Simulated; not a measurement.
Cr:
```xyz
2
Lattice="2.9592 0.0000 0.0000 0.0000 2.9592 0.0000 0.0000 0.0000 2.9592" Properties=species:S:1:pos:R:3 pbc="T T T"
Cr     0.0000     0.0000     0.0000
Cr     1.4796     1.4796     1.4796
```
The run started spin-polarised and ended antiferromagnetic, with opposite moments on the two atoms (final absolute magnetisation 5.39 μB per cell).

Relaxed with r²SCAN. Special points in fractions of this cell's reciprocal vectors: Γ (0.000, 0.000, 0.000); X (0.000, 0.500, 0.000); M (0.500, 0.500, 0.000); R (0.500, 0.500, 0.500).

**Question.** List the band energies nearest the Fermi level at these points for the unnamed program at the r²SCAN level (PAW).

**Answer.** In eV from the Fermi level; about four levels below and three above (degenerate sets whole), none deeper than 8.9 eV; points with the same levels are listed once.

```tsv
k	below	above
Γ ↑	-4.15 -4.15 -1.57 -1.57 -1.57	1.58 1.58 3.11 3.11 3.11
X ↑	-1.94 -1.94 -1.07 -0.23	1.20 1.20 1.21
M ↑	-4.69 -4.35 -2.74 -2.74	0.23 0.28 0.28
R ↑	-3.44 -3.44 -3.44 -1.41 -1.41 -1.41	0.28 0.28 3.10 3.10
```

Space group Im-3m (bcc (W type)). Symmetry was held in the r²SCAN relaxation, as lowered by the spin order. Spin order of the final state: antiferromagnetic, chosen from 4 collinear starts compared on coarse meshes (ties went to the first, and starts can fall back to one state), not a proven ground state. Textbook magnetic order: a spin-density-wave antiferromagnet. Other orbital occupations within this spin state were not tried. For itinerant 3d metals, meta-GGAs of the SCAN family and hybrids are commonly reported to give too large moments. Point labels and valley counts follow the cell and symmetry of the run, lower than the named group.

Potentials: the later of the program's two PAW sets.
